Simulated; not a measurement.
Input file for the program:

Input:
```yaml
crystal:
  lattice:
    - [0.0, 4.475424734, 4.475424734]
    - [4.475424734, 0.0, 4.475424734]
    - [4.475424734, 4.475424734, 0.0]
  atoms:
    - { symbol: In, position: [0.625, 0.625, 0.625] }
    - { symbol: In, position: [0.125, 0.625, 0.625] }
    - { symbol: In, position: [0.625, 0.125, 0.625] }
    - { symbol: In, position: [0.625, 0.625, 0.125] }
    - { symbol: Mg, position: [0.25, 0.25, 0.25] }
    - { symbol: Mg, position: [0.0, 0.0, 0.0] }
    - { symbol: O, position: [0.868921324, 0.868921324, 0.868921324] }
    - { symbol: O, position: [0.3932360279, 0.868921324, 0.868921324] }
    - { symbol: O, position: [0.868921324, 0.3932360279, 0.868921324] }
    - { symbol: O, position: [0.868921324, 0.868921324, 0.3932360279] }
    - { symbol: O, position: [0.381078676, 0.381078676, 0.381078676] }
    - { symbol: O, position: [0.8567639721, 0.381078676, 0.381078676] }
    - { symbol: O, position: [0.381078676, 0.8567639721, 0.381078676] }
    - { symbol: O, position: [0.381078676, 0.381078676, 0.8567639721] }
kpoints:
  mp_grid: { grid: [5, 5, 5] }
basis: { xc_grid: 2 }
hamiltonian:
  xc: pbesol
  pseudopotentials: { paw: { folder: ./paw }, kind: paw }
scf:
  occupations: { method: fixed }
output:
  optics: { e_range: [0.0, 15.0], de: 0.05, sigma: 0.1, bands: { spectra_wanted_up_to: 12 eV } }
```

Output (shortened):

```
output.optics: the spectra are integrated over the Brillouin zone by k·p interpolation around the k-points, where levels, occupations, output.optics.sigma and …
Pseudopotential: In, paw, valence charge 13
Pseudopotential: Mg, paw, valence charge 10
Pseudopotential: O, paw, valence charge 6
Functional definition: PBEsol
Crystal: 14 atoms, lattice volume = 179.280 Å³
Basis set: ecut = 420 eV, 3479 PW (Γ), exchange–correlation on 90×90×90 points (8 copies of the dense FFT grid, shifted against one another)
Bands: 74, of which v1, the nominal top of the filled ones, is band 60 counted from 1 (59 counted from 0)
Symmetry: 48 space group operations
Space group: Fd-3m (ITA 227), of the structure as read, at distance tolerance 5.6e-5 Å
k-points: 10 of 125
SCF iter   1: F=—  HF=-30420.575549 eV  |F-HF|=—  |Δ(HF+E_count)|=         —  Δρ=6.36e-2  dr2=4.96e0  ethr=3.10e-3  ⟨swp⟩=5.0  Hψ=2710  notcnv=0  defer=113
preconditioner: auto → Resta (q_TF=auto, 2.552 Å⁻¹)
SCF iter   2: F=—  HF=-30419.617824 eV  |F-HF|=—  |Δ(HF+E_count)|=   9.58e-1  Δρ=3.15e-2  dr2=1.41e0  ethr=3.10e-3  ⟨swp⟩=2.0  Hψ=1385  notcnv=0  defer=106
SCF iter   3: F=—  HF=-30419.348033 eV  |F-HF|=—  |Δ(HF+E_count)|=   2.70e-1  Δρ=6.13e-3  dr2=6.71e-2  ethr=1.17e-3  ⟨swp⟩=3.0  Hψ=1279  notcnv=0  defer=111
SCF iter   4: F=—  HF=-30419.353279 eV  |F-HF|=—  |Δ(HF+E_count)|=   5.25e-3  Δρ=2.80e-3  dr2=1.44e-2  ethr=5.59e-5  ⟨swp⟩=2.0  Hψ=1272  notcnv=0  defer=118
SCF iter   5: F=—  HF=-30419.354716 eV  |F-HF|=—  |Δ(HF+E_count)|=   1.44e-3  Δρ=1.30e-3  dr2=2.42e-3  ethr=1.20e-5  ⟨swp⟩=2.0  Hψ=1201  notcnv=0  defer=118
SCF iter   6: F=—  HF=-30419.355474 eV  |F-HF|=—  |Δ(HF+E_count)|=   7.58e-4  Δρ=2.02e-4  dr2=8.27e-5  ethr=2.02e-6  ⟨swp⟩=2.0  Hψ=926  notcnv=0  defer=118
SCF iter   7: F=—  HF=-30419.355549 eV  |F-HF|=—  |Δ(HF+E_count)|=   7.52e-5  Δρ=5.19e-5  dr2=4.69e-6  ethr=6.89e-8  ⟨swp⟩=2.0  Hψ=1259  notcnv=0  defer=84
SCF iter   8: F=—  HF=-30419.355660 eV  |F-HF|=—  |Δ(HF+E_count)|=   1.11e-4  Δρ=1.09e-5  dr2=2.14e-7  ethr=3.91e-9  ⟨swp⟩=2.0  Hψ=1333  notcnv=0  defer=70
SCF iter  11: F=-30419.355661 eV  HF=-30419.355661 eV  |F-HF|=1.46e-11  |Δ(HF+E_count)|=  3.27e-10  Δρ=7.05e-8  dr2=8.49e-12  ethr=1.00e-12  ⟨swp⟩=10.4  Hψ=3616  notcnv=0
SCF 1 converged in 11 iterations: F = -30419.355661 eV  dr2 = 8.49e-12
NSCF: frozen V_eff on 10 k-points
Optics k sum: 0 of 10 k-points
Optics k sum: 1 of 10 k-points
Optics k sum: 2 of 10 k-points
Optics k sum: 3 of 10 k-points
Optics k sum: 4 of 10 k-points
Optics k sum: 5 of 10 k-points
Optics k sum: 6 of 10 k-points
Optics k sum: 7 of 10 k-points
Optics k sum: 8 of 10 k-points
Optics k sum: 9 of 10 k-points
Optics k sum: 10 of 10 k-points
Optics k sum: 0 of 10 k-points
Optics k sum: 1 of 10 k-points
Optics k sum: 2 of 10 k-points
Optics k sum: 3 of 10 k-points
Optics k sum: 4 of 10 k-points
Optics k sum: 5 of 10 k-points
Optics k sum: 6 of 10 k-points
Optics k sum: 7 of 10 k-points
Optics k sum: 8 of 10 k-points
Optics k sum: 9 of 10 k-points
Optics k sum: 10 of 10 k-points
NSCF: frozen V_eff on 1 k-points
NSCF: frozen V_eff on 1 k-points
NSCF: frozen V_eff on 1 k-points
NSCF: frozen V_eff on 1 k-points
output.optics: what the bands over the 111 summed would add to eps1, eps2 and the energy-loss function is held between a lower and an upper bound (8 Lanczos …
SCF converged after 11 iterations
Free energy (F): -30419.355661 eV
Harris-Foulkes:  -30419.355661 eV  (|F-HF|=1.46e-11)
Internal energy: -30419.355661 eV  (E = F + TS)
E sigma→0 (E₀):  -30419.355661 eV
Fermi energy:    7.500633 eV
--- Per-component energies (eV) ---
  E_band       = -696.461612
  E_kinetic    = 2373.565028
  E_local      = -9918.067830  (includes V_loc(G=0)·N_el)
  E_nonlocal   = 2136.325064
  E_hartree    = 3711.814008
  E_xc         = -1181.503948
  E_vxc        = -1149.677750  (∫ρ·V_xc dr)
  E_paw        = -18404.244419  (= ΣΔE_a)
  E_vpaw       = -1562.239777  (= ΣTr[D̂ρ^β])
  E_aug_tail   = 0.005753  (compensation charges beyond the density's cutoff)
  E_ewald      = -9138.592959
  E_core_change = 1.343642  (= ΣΔE_core)
  E_smearing   =  0.000000  (= −TS)
  E_closure    = 0.000000  (closes the sum)
  Σ components = -30419.355661   (vs F -30419.355661, Δ=0.00e0)
  [band-id]    e_kinetic+e_local+e_nonlocal+2·e_hartree+e_vxc+e_vpaw+e_augmentation_tail = -696.461496   (vs E_band -696.461612, Δ=1.17e-4)
--- Band table (eV; the first three rows and the last of 10) ---
  k-point 0: bands = ["-64.8236", "-64.8235", "-31.7740", "-31.7740", "-31.7740", "-31.7732", "-31.7732", "-31.7732", "-9.8584", "-9.2011", "-9.2011", "-9.2011", "-8.7945", "-8.6438", "-8.6438", "-8.6438", "-4.9508", "-4.8012", "-4.8012", "-4.5620", …
  k-point 1: bands = ["-64.8236", "-64.8235", "-31.7740", "-31.7740", "-31.7740", "-31.7732", "-31.7732", "-31.7732", "-9.7776", "-9.2084", "-9.1633", "-9.1633", "-8.8594", "-8.6957", "-8.6957", "-8.6793", "-4.9033", "-4.7609", "-4.7609", "-4.5513", …
  k-point 2: bands = ["-64.8236", "-64.8235", "-31.7740", "-31.7740", "-31.7739", "-31.7732", "-31.7731", "-31.7731", "-9.5888", "-9.2095", "-9.0793", "-9.0758", "-9.0758", "-8.8057", "-8.8057", "-8.6895", "-4.8055", "-4.7054", "-4.7054", "-4.5256", …
  k-point 9: bands = ["-64.8236", "-64.8236", "-31.7741", "-31.7741", "-31.7737", "-31.7735", "-31.7731", "-31.7730", "-9.4298", "-9.2150", "-9.1043", "-9.0805", "-8.9932", "-8.8853", "-8.8666", "-8.8044", "-4.7109", "-4.6327", "-4.6049", "-4.5843", …
```

Cost: about 2.9 core-minutes (a rough figure) on shared cores.

The cell is a constructed one: a structure type filled with these elements; the Crystallography Open Database copy checked does not list it. Whether it is the stable phase at ambient conditions was not checked. Symmetry was held in the PBEsol relaxation; its stability against distortions is not shown here. Scalar-relativistic: spin–orbit coupling is off unless named, which matters more the heavier the elements.

Potentials: the earlier of the program's two PAW sets. The files were generated under PBE; for other functionals the program regenerates the frozen cores, and for LDA and PBEsol the local potential too.

The program is a plane-wave DFT code.
